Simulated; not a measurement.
**GdCo2B2 in the ThCr2Si2-type structure**

Method: r²SCAN, scalar-relativistic; collinear spin; PAW, 500 eV, Γ-centred 12×12×12 mesh, 0.05 eV Gaussian smearing. The datasets are the program's generated set soft_2.

```xyz
5
Lattice="-1.7707 1.7707 4.7860 1.7707 -1.7707 4.7860 1.7707 1.7707 -4.7860" Properties=species:S:1:pos:R:3 pbc="T T T"
Gd    0.0000    0.0000    0.0000
Co    0.0000    1.7707    2.3930
Co    1.7707    0.0000    2.3930
B     0.0000    0.0000    3.2736
B     0.0000    0.0000    6.2984
```

The database's entry of this formula in the relaxed cell's space group, I4/mmm, has axes of 3.573 × 3.573 × 9.540 Å and 12.18 Å³/atom (1973), the relaxed one 3.541 × 3.541 × 9.572 Å and 12.01.

Magnetic state: ferromagnetic, site spin moments Gd 7.06; Co -0.06 μB.

The run above is the reference. The same cell was run again with other input settings; several of them aren't fit for production, so the rows show the settings' effect and aren't properties of the material.

| keys changed | outcome | ΔE (meV/atom) | P (GPa) | gap on the mesh (eV) | cell moment (μB) | largest force component (eV/Å) | SCF iterations | rough core-seconds | new warnings |
| --- | --- | --- | --- | --- | --- | --- | --- | --- | --- |
| none (reference) | converged | 0.0 | -0.1 | metal | 7.08 | 0.004 | – | – | – |
| scf.occupations.method: "gaussian" → "cold"; scf.occupations.width: 0.05 → 0.001 | converged | 0.0 | -0.1 | metal | 7.09 | 0.001 | 24 | 240 | – |
| scf.occupations.width: 0.05 → null; scf.occupations.method: "gaussian" → "tetrahedron_uncorrected" | converged | 4.2 | -0.1 | metal | 7.06 | 0.004 | 23 | 260 | band table not solved further |

ΔE is the energy with the smearing extrapolated to zero. It is left out where the change alters the Hamiltonian or the spin treatment. The varied runs start from atomic densities (corrected by the program's trained start where that serves), with the default search for lower states unless a row changes it, while the reference went on from a saved state, so a magnet may end in another state whatever the setting.

(1) What happens with these changes: kpoints.mp_grid.grid: [12, 12, 12] → [8, 8, 8]; scf.mixing.algorithm: "broyden"; scf.mixing.beta: 0.9; scf.mixing.ndim: 16?

(2) What happens with these changes: hamiltonian.xc: "r2scan" → "pbesol"; scf.mixing.preconditioner: "local_kerker"?

Answers:

(1) outcome converged, ΔE (meV/atom) 0.0, P (GPa) -0.1, gap on the mesh (eV) metal, cell moment (μB) 7.06, largest force component (eV/Å) 0.034, SCF iterations 20, rough core-seconds 120.

(2) outcome converged, P (GPa) -3.3, gap on the mesh (eV) metal, cell moment (μB) 7.01, largest force component (eV/Å) 0.182, SCF iterations 13, rough core-seconds 100.

2 further runs (cut off, refused for memory, with changed atoms or starts, or in doubt) are left out.

Of the reference: Without a U the 4f levels of Gd lie too near the Fermi level, so their share of the states there, and what hangs on it, is overstated. Spin–orbit coupling, which matters for such heavy elements, is left out. The run wasn't fully tested for a lower electronic state. Site moments are of spin, integrated over atomic spheres.

Hardware for the timed runs behind this: 4 threads of Arm Neoverse V2. The hosts were shared, and the program was a development build.
